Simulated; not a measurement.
Input:

CaCu$_{5}$:
```cif
data_CaCu5
_chemical_formula_sum 'Ca1 Cu5'
_space_group_name_H-M_alt 'P 1'
_space_group_IT_number 1
_cell_length_a 5.12381
_cell_length_b 5.12381
_cell_length_c 4.04616
_cell_angle_alpha 90.000
_cell_angle_beta 90.000
_cell_angle_gamma 120.000
loop_
_space_group_symop_operation_xyz
  'x, y, z'
loop_
_atom_site_label
_atom_site_type_symbol
_atom_site_fract_x
_atom_site_fract_y
_atom_site_fract_z
_atom_site_occupancy
Ca1 Ca 0.00000 0.00000 0.00000 1
Cu1 Cu 0.33333 0.66667 0.00000 1
Cu2 Cu 0.66667 0.33333 0.00000 1
Cu3 Cu 0.50000 0.00000 0.50000 1
Cu4 Cu 0.50000 0.50000 0.50000 1
Cu5 Cu 0.00000 0.50000 0.50000 1
```

This is the PBE-relaxed structure.

Q: All from the unnamed program at the PBE level (PAW), unless another level is named. Give the Hill bulk and shear moduli.

A: 90.9 and 41.0 GPa.

Q: What about the highest zone-centre frequency?

A: 250 cm^-1.

Space group P6/mmm. The first step of the workflow began from a Materials Project structure, measured or hypothetical; the Crystallography Open Database copy checked does not list it. Whether it is the stable phase at ambient conditions was not checked. Symmetry was held in the PBE relaxation; of distortions, only those at the zone centre were tested. The run is not spin-polarised. As this level gives no gap, shear constants depend on the k-mesh and smearing (Fermi–Dirac, 0.1 eV here). As this level gives no gap, phonon frequencies hold no LO–TO term and depend on the k-mesh and smearing (Fermi–Dirac, 0.1 eV here). On the denser mesh and wider smearing of the elastic run this cell carries a stress of 0.4 GPa.

Potentials: the later of the program's two PAW sets.
